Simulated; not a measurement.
YN (rock salt), scan of one atom of the cell

Relaxed YN (rock salt):

```yaml
crystal:
  lattice:
    - [0.00000, 2.42807, 2.42807]
    - [2.42807, 0.00000, 2.42807]
    - [2.42807, 2.42807, 0.00000]
  atoms:
    - { symbol: N, position: [0.00000, 0.00000, 0.00000] }
    - { symbol: Y, position: [0.50000, 0.50000, 0.50000] }
```

Scan: atom 2 (Y, nearest neighbour N at 2.428 Å; its periodic images, 3.4 Å or more away, move with it) is displaced along Cartesian x, direction (1.000, 0.000, 0.000) in Cartesian axes, by s. The other atoms stay.

All values below come from PBEsol (plane waves to 420 eV, PAW, scalar-relativistic). k mesh 9×9×9 (Γ-centred), Fermi-Dirac smearing 0.05 eV. The energy includes the smearing's −TS. Compression counts positive. Left out: 2 of 11 points, with atoms too close for the PAW data. F∥ is the force on the atom along that direction. YN is run without spin polarisation. YN was relaxed with its symmetry unable to fall. The zero of ΔE is the undisplaced structure.

```
s (Å)   ΔE (meV/cell)  F∥ (eV/Å)  P (GPa)
------  -------------  ---------  -------
-0.392            399      3.028      9.3
-0.294            173      1.679      4.6
-0.196             56      0.777      1.8
-0.098              9      0.233      0.4
0.000               0      0.000      0.0
0.098               9     -0.233      0.4
0.196              56     -0.777      1.8
0.294             173     -1.679      4.6
0.392             399     -3.028      9.3
```

Key numbers:

```
Item                                                                                          Result
------------------------------------  --------------------------------------------------------------
Energy at s = 0.392 Å                                                                   399 meV/cell
Force along the line at s = -0.392 Å                                                       3.03 eV/Å
Symmetry of the curve                                                  even: the same for both signs
Shape of the curve                    a single well with its minimum at or next to zero displacement
```

The 11 points together took very roughly 30 core-seconds.

(For displaced atoms, the force is minus the slope of the energy, and its curvature is a force constant, which sets phonon frequencies.)
